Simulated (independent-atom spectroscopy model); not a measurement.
Calculated: angle-resolved photoelectron peak ratio of a uniform film on a substrate, with effective attenuation lengths from TPP-2M inelastic mean free paths (nominal band gaps) corrected for elastic scattering by the single-scattering albedo, Dirac-Hartree-Slater cross sections, magic-angle geometry in the dipole approximation. Angles are from the surface normal. Film SrTiO₃ (4.82 g/cm³) on GaAs (5.32 g/cm³), photon energy 5414.7 eV, peaks Ti 1s (film) and As 2p3/2 (substrate).

Attenuation lengths: 0.880 nm for the film peak in the film, 5.73 nm for the substrate peak in the film and 6.23 nm in the substrate.

Q: The model is R = R∞·[1 − exp(−d/(L_f cos θ))]/exp(−d/(L_s cos θ)), with L_f and L_s the lengths of the film and substrate peaks in the film, and R∞ = 0.4290 the ratio of the two bulk signals. How thick is the film?

```
emission angle (°)  film/substrate ratio
                 0                  9.91
                10                  10.4
                20                  12.1
                30                  16.1
                40                  25.9
                45                  36.4
                50                  56.7
                55                   102
```

A: d = 18 nm. At normal emission 1 − exp(−d/L_f) = 1.00 and exp(−d/L_s) = 0.0433, which gives R ≈ 9.91.
